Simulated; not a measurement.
## YAs$_{4}$Si$_{2}$ as a free-standing sheet: computed properties

YAs₄Si₂:
```yaml
crystal:
  lattice:
    - [3.78653, 0.00000, 0.00000]
    - [-1.89326, 3.27923, 0.00000]
    - [0.00000, 0.00000, 47.00000]
  atoms:
    - { symbol: As, position: [0.33333, 0.66667, 0.39167] }
    - { symbol: Si, position: [0.66667, 0.33333, 0.41366] }
    - { symbol: As, position: [0.66667, 0.33333, 0.46252] }
    - { symbol: Y, position: [0.00000, 0.00000, 0.50000] }
    - { symbol: As, position: [0.33333, 0.66667, 0.53748] }
    - { symbol: Si, position: [0.33333, 0.66667, 0.58634] }
    - { symbol: As, position: [0.66667, 0.33333, 0.60833] }
```
The layer is periodic in x and y and isolated along z.

Method: plane-wave PAW r²SCAN+D4. Lattice and atoms are relaxed at this level; other levels are named.

### Structure

```yaml
In-plane lattice: a = 3.787 Å
distance_between_the_outermost_nuclei: 10.18 Å
```

### Electronic structure

```yaml
electronic_character: metallic
work_function: 5.32 eV
Gap with spin–orbit coupling: none
```

### Charges

```yaml
bader_charges: As -1.32 to -0.70, Si +1.18, Y +1.68 e
```

Space group P-3m1 (MA2Z4 (octahedral core, outer Z over the far inner Z)-type). The layer was typed in or built on a layer type; whether it exists free-standing was not checked. Symmetry was held in the r²SCAN+D4 relaxation; its stability against distortions is not shown here. The workflow began spin-polarised and lost its moments. Scalar-relativistic: spin–orbit coupling is off unless named, which matters more the heavier the elements.

Potentials: the later of the program's two PAW sets.
